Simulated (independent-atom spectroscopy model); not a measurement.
Model calculation of the angle-resolved photoelectron peak ratio of a uniform film on a substrate, with effective attenuation lengths from TPP-2M inelastic mean free paths (nominal band gaps) corrected for elastic scattering by the single-scattering albedo, Dirac-Hartree-Slater cross sections, magic-angle geometry in the dipole approximation. Angles are from the surface normal. Film GaP (3.78 g/cm³) on SrTiO₃ (5.12 g/cm³), photon energy 1253.6 eV, peaks Ga 3p3/2 (film) and O 1s (substrate).

Attenuation lengths: 2.23 nm for the film peak in the film, 1.50 nm for the substrate peak in the film and 1.25 nm in the substrate.

Q: The model is R = R∞·[1 − exp(−d/(L_f cos θ))]/exp(−d/(L_s cos θ)), with L_f and L_s the lengths of the film and substrate peaks in the film, and R∞ = 0.5385 the ratio of the two bulk signals. How thick is the film?

| emission angle (°) | film/substrate ratio |
| --- | --- |
| 0 | 38.9 |
| 10 | 41.7 |
| 20 | 51.9 |
| 30 | 77.8 |
| 40 | 151 |
| 45 | 244 |

A: d = 6.5 nm. At normal emission 1 − exp(−d/L_f) = 0.946 and exp(−d/L_s) = 0.0131, which gives R ≈ 38.9.
